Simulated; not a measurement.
The relaxed structure here is a generated cell of TiPd: the first start was made by placing the elements on the sites of a structure type, and the end was not matched to a known phase here, so it may be hypothetical.

A relaxed structure of TiPd. Space group I4₁/amd (No. 141). These are PBE (plane waves to 420 eV, PAW, scalar-relativistic) values and carry that method's errors.

```cif
data_Pd4Ti4
_chemical_formula_sum 'Ti4 Pd4'
_space_group_name_H-M_alt 'I41/amd :1'
_space_group_IT_number 141
_space_group_name_Hall 'I 4bw 2bw -1bw'
_cell_length_a 3.88414
_cell_length_b 3.88414
_cell_length_c 8.31285
_cell_angle_alpha 90.000
_cell_angle_beta 90.000
_cell_angle_gamma 90.000
loop_
_atom_site_label
_atom_site_type_symbol
_atom_site_symmetry_multiplicity
_atom_site_Wyckoff_symbol
_atom_site_fract_x
_atom_site_fract_y
_atom_site_fract_z
_atom_site_occupancy
Ti1 Ti 4 a 0.00000 0.00000 0.00000 1
Pd1 Pd 4 b 0.00000 0.00000 0.50000 1
```
(The calculation used a cell of 4 atoms; values per cell refer to that cell.)

```yaml
volume_per_atom: 15.68 Å³
band_gap: zero (metallic)
Density of states at the Fermi level: about 1.1 states/eV/atom (0.05 eV Fermi–Dirac broadening, 17×17×17 k-mesh)
shortest_distances: Pd–Ti 2.75 Å; Pd–Pd 2.84 Å; Ti–Ti 2.84 Å
k-mesh: 17×17×17
```

Band energies at high-symmetry points (eV from the Fermi level; labels of this space group; no spin-orbit coupling), from −5 eV up to 1.0 eV:

```tsv
point	energies
Γ	-4.73 -4.47 -4.39 -3.87 -3.87 -3.28 -3.28 -3.11 -2.44 -0.15 -0.15 -0.03 0.83
X	-3.94 -3.94 -3.82 -3.82 -3.31 -3.31 -2.82 -2.82 -2.00 -2.00 0.14 0.14 0.32 0.32 0.48 0.48
P	-4.92 -4.92 -4.60 -4.60 -3.34 -3.34 -3.31 -3.31 -2.73 -2.73 -1.78 -1.78 -0.87 -0.87 0.41 0.41
N	-4.96 -4.55 -4.29 -4.17 -3.93 -3.91 -3.63 -3.03 -2.98 -2.65 -2.51 -2.34 -1.31 -0.40 0.16 0.20 0.31
M	-4.86 -4.86 -3.97 -3.97 -2.29 -2.29 -1.87 -1.87 0.45 0.45 0.60 0.60
S	-4.87 -4.61 -4.56 -4.48 -4.12 -3.64 -3.61 -3.57 -2.57 -2.47 -2.06 -2.03 -1.79 -0.70 0.04 0.65 0.67
S0	-4.87 -4.61 -4.56 -4.48 -4.12 -3.64 -3.61 -3.57 -2.57 -2.47 -2.06 -2.03 -1.79 -0.70 0.04 0.65 0.67
R	-4.02 -4.02 -3.90 -3.90 -3.28 -3.28 -2.83 -2.83 -1.87 -1.87 -0.40 -0.40 0.21 0.21 0.57 0.57
```

No spin polarisation in the result.

The run could not lose the symmetry of its start; a randomly shaken copy of 8 atoms returns to this structure.

All atoms sit on sites fixed by symmetry, so only the cell could relax.
